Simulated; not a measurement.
# Settings compared: Rb₂VF₆

The command:

```bash
dft run input.yaml --threads 1 --pin off --max-ram 2560MiB --backend cpu --events-out ev --progress --plain --runs-dir out
```

input.yaml:

```yaml
crystal:
  lattice:
    - [0.0, 4.32824867, 4.32824867]
    - [4.32824867, 0.0, 4.32824867]
    - [4.32824867, 4.32824867, 0.0]
  atoms:
    - { symbol: V, position: [0.0, 0.0, 0.0] }
    - { symbol: Rb, position: [0.25, 0.25, 0.25] }
    - { symbol: Rb, position: [0.75, 0.75, 0.75] }
    - { symbol: F, position: [0.798, 0.202, 0.202] }
    - { symbol: F, position: [0.202, 0.798, 0.202] }
    - { symbol: F, position: [0.202, 0.798, 0.798] }
    - { symbol: F, position: [0.798, 0.202, 0.798] }
    - { symbol: F, position: [0.202, 0.202, 0.798] }
    - { symbol: F, position: [0.798, 0.798, 0.202] }
  symmetry: { tolerance: 0.0003 }
kpoints:
  mp_grid: { grid: [4, 4, 4], shift: [0, 0, 0] }
magnetization:
  spin_polarized: false
scf:
  occupations: { method: fermi_dirac }
hamiltonian:
  pseudopotentials: { kind: paw }
  xc: lda
basis:
  ecutwfc: 420
output:
  forces: true
  stress: true
  eigenvalues: true
  write_density: true
  write_potential: true
  elf: true
  volumetric_format: npy
```

Origin of the cell: a known structure type with other elements, at an estimated volume, so it need not be a known compound.

The smearing width isn't typed, so it takes its default of 0.1 eV.

Output of this run (shortened):

```
SCF iter   1: F=—  HF=-13973.573576 eV  Δρ=1.57e-2  dr2=2.88e-1  defer=1
SCF iter   2: F=—  HF=-13973.520453 eV  Δρ=9.32e-3  dr2=6.81e-2  defer=15
SCF iter   3: F=—  HF=-13973.501037 eV  Δρ=3.25e-3  dr2=1.90e-2  defer=15
SCF iter   4: F=—  HF=-13973.499104 eV  Δρ=2.01e-3  dr2=8.55e-3  defer=15
SCF iter   5: F=—  HF=-13973.497526 eV  Δρ=5.29e-4  dr2=5.78e-4  defer=15
SCF iter   6: F=—  HF=-13973.497399 eV  Δρ=9.09e-5  dr2=1.27e-5  defer=15
SCF iter   7: F=—  HF=-13973.497557 eV  Δρ=7.81e-6  dr2=6.93e-8
SCF iter   8: F=-13973.497557 eV  HF=-13973.497557 eV  Δρ=7.76e-7  dr2=5.22e-10
SCF 1 converged in 8 iterations: F = -13973.497557 eV  dr2 = 5.22e-10
SCF converged after 8 iterations
Free energy (F): -13973.497557 eV
Harris-Foulkes:  -13973.497557 eV  (|F-HF|=5.02e-10)
Internal energy: -13973.233501 eV  (E = F + TS)
E sigma→0 (E₀):  -13973.365529 eV
Entropy (-TS):   -0.264056 eV (-29.340 meV/atom)
Fermi energy:    5.338333 eV
--- Per-component energies (eV) ---
  E_band       = -761.569253
  E_kinetic    = 1960.459364
  E_local      = -8317.319197  (includes V_loc(G=0)·N_el)
  E_nonlocal   = 764.680766
  E_hartree    = 3275.857937
  E_xc         = -856.532736
  E_vxc        = -1044.922898  (∫ρ·V_xc dr)
  E_paw        = -7231.848327  (= ΣΔE_a)
  E_vpaw       = -676.196252  (= ΣTr[D̂ρ^β])
  E_aug_tail   = 0.012436  (compensation charges beyond the density's cutoff)
  E_ewald      = -3570.111920
  E_core_change = 1.568178  (= ΣΔE_core)
  E_smearing   = -0.264056  (= −TS)
  Σ components = -13973.497557   (vs F -13973.497557, Δ=0.00e0)
--- Forces (eV/Å), atoms counted from 1 ---
  atom   1  V      0.000000    -0.000000     0.000000
  atom   2  Rb     0.000000    -0.000000     0.000000
[… 2 lines left out …]
  atom   5  F     -0.000000     2.614031     0.000000
  atom   6  F     -2.614031     0.000000    -0.000000
  atom   7  F      0.000000    -2.614031     0.000000
  atom   8  F      0.000000     0.000000     2.614031
  atom   9  F     -0.000000    -0.000000    -2.614031
  max |Σ_I F_I| component: 4.44e-16 eV/Å
--- Stress (GPa, compression-positive) ---
        6.081496      -0.000000      -0.000000
       -0.000000       6.081496      -0.000000
        0.000000      -0.000000       6.081496
  P = ⅓ Tr σ = 6.0815 GPa (60.815 kbar)
```

The same input was run again with these changes:

1. `scf.occupations.width` default → 0.025
2. `scf.convergence.dr2_threshold` default → 1.0e-05
3. `kpoints.mp_grid.grid` [4, 4, 4] → [1, 1, 1]
4. `basis.ecutwfc` 420 → 30; `scf.max_iter` default → 50

```json
{"run": "base", "end": "converged", "SCF iterations": "8", "P (GPa)": "6.08", "max force component (eV/Å)": "2.614", "moment (μB)": "–", "ΔE(σ→0) (meV/atom)": "0"}
{"run": "1", "end": "converged", "SCF iterations": "9", "P (GPa)": "5.98", "max force component (eV/Å)": "2.595", "moment (μB)": "–", "ΔE(σ→0) (meV/atom)": "8.77"}
{"run": "2", "end": "converged", "SCF iterations": "7", "P (GPa)": "6.08", "max force component (eV/Å)": "2.614", "moment (μB)": "–", "ΔE(σ→0) (meV/atom)": "0.00"}
{"run": "3", "end": "converged", "SCF iterations": "8", "P (GPa)": "9.18", "max force component (eV/Å)": "2.201", "moment (μB)": "–", "ΔE(σ→0) (meV/atom)": "160.71"}
{"run": "4", "end": "converged", "SCF iterations": "10", "P (GPa)": "-903.72", "max force component (eV/Å)": "341.423", "moment (μB)": "–", "ΔE(σ→0) (meV/atom)": "343605.38"}
```

Energies are compared only where functional, datasets, charge and starting cell are the same.

Not properties of the system: run 3 (too coarse or loose: `kpoints.mp_grid.grid` = [1, 1, 1]), run 4 (a cutoff far too low).

Caveats of the base run: no spin polarisation, so a magnetic state may lie lower; the k mesh is coarse if the cell is a metal.

Run 2: the SCF threshold is loose for forces.
Run 4: the cutoff lies below the datasets' advice.

The base run took 5.3 s of wall time on 1 CPU thread(s) of a shared host, from the program's own first density.
